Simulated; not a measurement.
Formation energies at 0 K from PBE in a plane-wave PAW code, against the elements in the same set-up, with no fitted corrections:

| phase | ΔH_f (eV/atom) |
|---|---|
| SiNi2, Pnma (Si on 4c, Ni on 4c, Ni on 4c) | -0.547 |
| Si2Ni, fluorite or antifluorite type | -0.353 |
| SiNi, Pnma (Si on 4c, Ni on 4c) | -0.504 |

Task: Is SiNi, Pnma (Si on 4c, Ni on 4c) stable against these phases and the elements?

Result: The lowest competing mixture is 0.50 Si2Ni + 0.50 SiNi2 (fractions of atoms) at -0.450 eV/atom, so it lies 54 meV/atom below it and is stable within this set. The full set behind this holds at least three quarters of the ordered compounds of these elements in the selection from the Crystallography Open Database that was checked; others could change the result.

All cells were relaxed under the symmetry of their starts (and spin orders); stability against distortions was not tested throughout. Rows with no word on spin ran without spin polarisation.

Potentials: the earlier of the program's two PAW sets.

Formation energies count from the lowest solids of the elements computed at the same level, not from gases.
